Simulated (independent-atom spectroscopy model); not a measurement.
# X-ray reflectivity of Bi₂Se₃ / La₂O₃ / Si

Simulated: specular X-ray reflectivity by Parratt recursion with Névot-Croce roughness and Henke factors; no beam divergence or background; θ is the grazing angle of incidence, not 2θ. Photon energy 10000 eV; layers from the top.

| layer | density (g/cm³) | thickness (nm) | roughness of its top (nm) |
| --- | --- | --- | --- |
| Bi₂Se₃ | 6.47 | 54.8 | 0.23 |
| La₂O₃ | 5.55 | 11.8 | 0.91 |
| Si | 2.33 | substrate | 0.95 |

```
θ (°)  log₁₀ R
 0.06    -0.01
 0.07    -0.01
 0.08    -0.02
 0.09    -0.02
  0.1    -0.02
 0.11    -0.02
 0.12    -0.03
 0.13    -0.03
 0.14    -0.03
 0.15    -0.04
 0.16    -0.04
 0.17    -0.05
 0.18    -0.05
 0.19    -0.06
  0.2    -0.06
 0.21    -0.07
 0.22    -0.08
 0.23    -0.10
 0.24    -0.12
 0.25    -0.16
 0.26    -0.26
 0.27    -0.46
 0.28    -0.67
 0.29    -0.79
  0.3    -0.93
 0.31    -1.07
 0.32    -1.07
 0.33    -1.27
 0.34    -1.39
 0.35    -1.29
 0.36    -1.40
 0.37    -1.70
 0.38    -1.64
 0.39    -1.50
  0.4    -1.63
 0.41    -1.97
 0.42    -1.93
 0.43    -1.74
 0.44    -1.79
 0.45    -2.07
```

The reflectivity stays below one half from 0.27° on. Away from its ends the grid shows 3 minima deeper than 0.02 in log₁₀ R, and log₁₀ R is -2.1 at 0.45°.
